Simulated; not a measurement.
HfW$_{2}$C$_{2}$O$_{2}$:
```xyz
7
Lattice="2.9928 0.0000 0.0000 -1.4964 2.5918 0.0000 0.0000 0.0000 42.0000" Properties=species:S:1:pos:R:3 pbc="T T F"
O      1.4964     0.8639    17.1233
W      0.0000     1.7279    18.3064
C      1.4964     0.8639    19.5817
Hf     0.0000     0.0000    21.0000
C      0.0000     1.7279    22.4183
W      1.4964     0.8639    23.6936
O      0.0000     1.7279    24.8767
```
Free-standing layer in the xy plane with vacuum along z and no interaction between images.

Relaxed with r²SCAN+D4.

Problem. All from the unnamed program at the r²SCAN+D4 level (PAW), unless another level is named. Give the electronic character.

Solution. no gap, with almost no states at the Fermi level.

Problem. Next, the gap with spin–orbit coupling?

Solution. about 0.29 eV on the mesh and path.

Problem. Give the work function.

Solution. 6.20 eV.

Space group P-3m1 (ordered double-metal MXene-type). The layer was typed in or built on a layer type; whether it exists free-standing was not checked. The cell was relaxed with r²SCAN+D4 under the symmetry of its start; whether a distortion lowers the energy is not shown. No spin polarisation was allowed. No Hubbard U is applied. A small band overlap can be real or an error of a semilocal functional. Scalar-relativistic: spin–orbit coupling is off unless named, which matters more the heavier the elements.

Potentials: the later of the program's two PAW sets.
